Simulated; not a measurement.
MgO:
```
MgO
1.0
    3.48422     0.00000     0.00000
   -1.74211     3.01742     0.00000
    0.00000     0.00000     4.18571
Mg O
2 2
Cartesian
  1.74211   1.00581   3.13928
  0.00000   2.01161   1.04643
  1.74211   1.00581   1.04643
  0.00000   2.01161   3.13928
```

This is the r²SCAN-relaxed structure.

**Question.** All from the unnamed program at the r²SCAN level (PAW), unless another level is named. Predict the Bader charges.

**Answer.** Mg +1.74, O -1.74 e.

Space group P6_3/mmc. The first step of the workflow began from a Materials Project structure, measured or hypothetical; the Crystallography Open Database copy checked does not list it. It is not the phase usual at ambient conditions (space group No. 225). The r²SCAN relaxation kept the symmetry of its start; its stability against distortions is not shown here.

Potentials: the later of the program's two PAW sets.
